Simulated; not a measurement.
A starting guess for CeAs:

```xyz
2
Lattice="0.0000 3.0300 3.0300 3.0300 0.0000 3.0300 3.0300 3.0300 0.0000" Properties=species:S:1:pos:R:3 pbc="T T T"
Ce     0.0000     0.0000     0.0000
As     3.0300     3.0300     3.0300
```
Starting moments (μB, in the order of the atoms Ce As): 1.0 0.0.

Task: What pressure does PBEsol in a plane-wave PAW code find here?

Result: -5.7 GPa.

Task: Cell and atoms are relaxed under the start's symmetry. What changes?

Result: The volume shrinks by 8.6 % and the energy changes by -46 meV/atom; space group Fm-3m. Structure at the end of this first relaxation, on a coarse k-mesh:
```xyz
2
Lattice="0.0000 2.9408 2.9408 2.9408 0.0000 2.9408 2.9408 2.9408 0.0000" Properties=species:S:1:pos:R:3 pbc="T T T"
Ce     0.0000     0.0000     0.0000
As     2.9408     2.9408     2.9408
```

The workflow started from an entry of the Crystallography Open Database (COD). Its standing as an ambient phase is unchecked. The cell was relaxed with PBEsol under the symmetry of its start; its stability against distortions is not shown here. The runs shown start from the moments given; the last run of the workflow is ferromagnetic, chosen from 3 collinear starts compared on coarse meshes (ties went to the first, and starts can fall back to one state), not a proven ground state. Caveat: open 4f shells can settle in a state that is not the lowest. No Hubbard U is applied. Spin–orbit coupling is left out wherever it is not named.

Potentials: the later of the program's two PAW sets.
